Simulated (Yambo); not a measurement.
Absorption of a free-standing BN monolayer (symmetry P-6m2, slab cell 13.0 Å high) under biaxial strain of -1.5 % in the plane with and without the electron-hole interaction (Yambo, PBEsol bands; 30×30×1 mesh, 2 valence and 3 conduction bands, static screening with 17 bands and a 4 Ry block, scissor 2.73 eV, Tamm-Dancoff, stochastic integration of W near q = 0; field along x).

```tsv
E (eV)	Im α, BSE (Å)	Im α, independent quasiparticles (Å)
4.45	0.15	0.01
4.55	0.19	0.01
4.65	0.24	0.01
4.75	0.30	0.01
4.85	0.41	0.01
4.95	0.58	0.01
5.05	0.88	0.02
5.15	1.49	0.02
5.25	2.98	0.02
5.35	7.49	0.02
5.45	14.1	0.02
5.55	6.73	0.02
5.65	2.79	0.02
5.75	1.49	0.03
5.85	0.98	0.03
5.95	0.81	0.03
6.05	0.85	0.03
6.15	1.29	0.04
6.25	2.83	0.04
6.35	3.49	0.04
6.45	1.68	0.05
6.55	1.30	0.06
6.65	0.86	0.06
6.75	0.60	0.07
6.85	0.48	0.09
6.95	0.36	0.10
7.05	0.28	0.13
7.15	0.27	0.17
7.25	0.27	0.23
7.35	0.18	0.36
7.45	0.17	0.68
7.55	0.16	1.27
7.65	0.14	1.49
7.75	0.15	1.53
7.85	0.25	2.15
7.95	0.25	2.18
8.05	0.22	1.75
8.15	0.18	1.84
8.25	0.15	3.18
8.35	0.16	3.47
8.45	0.14	3.11
8.55	0.15	3.52
8.65	0.15	2.99
8.75	0.16	2.82
8.85	0.12	2.35
8.95	0.11	2.30
9.05	0.11	1.90
9.15	0.11	1.39
9.25	0.10	1.16
9.35	0.09	1.12
9.45	0.11	1.36
9.55	0.10	0.95
9.65	0.11	0.91
9.75	0.09	1.06
9.85	0.07	0.93
9.95	0.07	0.71
10.05	0.08	0.53
10.15	0.10	0.53
10.25	0.08	0.45
10.35	0.07	0.64
10.45	0.08	0.66
10.55	0.09	0.46
10.65	0.10	0.46
10.75	0.16	0.42
10.85	0.11	0.38
10.95	0.07	0.37
11.05	0.06	0.31
11.15	0.06	0.29
11.25	0.08	0.25
11.35	0.07	0.24
```

The scissor comes from a G0W0 run whose convergence isn't established. Broadening 0.1 eV. The band window holds all transitions up to 13.1 eV. Fine structure above the onset can come from the mesh.

Geometry strained from the cell relaxed with PBEsol, atoms relaxed again; primitive cell a = 2.4675 Å, b = 2.4675 Å, c = 13.0000 Å, α = 90.00°, β = 90.00°, γ = 120.00°.
